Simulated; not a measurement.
CsCl (CsCl type, space group No. 221) under volume change, the unnamed program at the PBE level (PAW), scaled uniformly.

```
V (Å³/atom)  E − E(relaxed) (meV/atom)  P (GPa)  gap on the k-mesh (eV)
-----------  -------------------------  -------  ----------------------
33.855                            16.4     1.72                    5.37
34.971                             [?]      [?]                     [?]
36.087                             1.6     0.47                    5.14
37.203                             0.0     0.00                    5.01
38.319                             1.4    -0.39                    4.88
39.435                             [?]      [?]                     [?]
40.551                            11.4    -1.00                    4.66
```

Q: What belongs in the gaps?

A: 
- 39.435, E − E(relaxed) (meV/atom): 5.3
- 39.435, P (GPa): -0.72
- 39.435, gap on the k-mesh (eV): 4.77
- 34.971, E − E(relaxed) (meV/atom): 6.8
- 34.971, P (GPa): 1.04
- 34.971, gap on the k-mesh (eV): 5.28

Q: What does a third-order Birch–Murnaghan fit give for V₀, B₀ and B′?

A: V₀ = 37.20 Å³/atom, B₀ = 14.4 GPa, B′ = 5.1.

Q: How does the gap respond to pressure, if a straight line in V is fitted through all seven gaps?

A: dE_g/d ln V ≈ -4.1 eV, so dE_g/dP = −(dE_g/d ln V)/B₀ ≈ 280 meV/GPa (for the gap sampled on this mesh). This is an average over the whole range: the gap changes more slowly between the two smallest volumes, so the slope right at V₀ is slightly steeper.

Space group Pm-3m (CsCl type). The PBE relaxation kept the symmetry of its start. Spin–orbit coupling is left out wherever it is not named.

Potentials: the earlier of the program's two PAW sets.
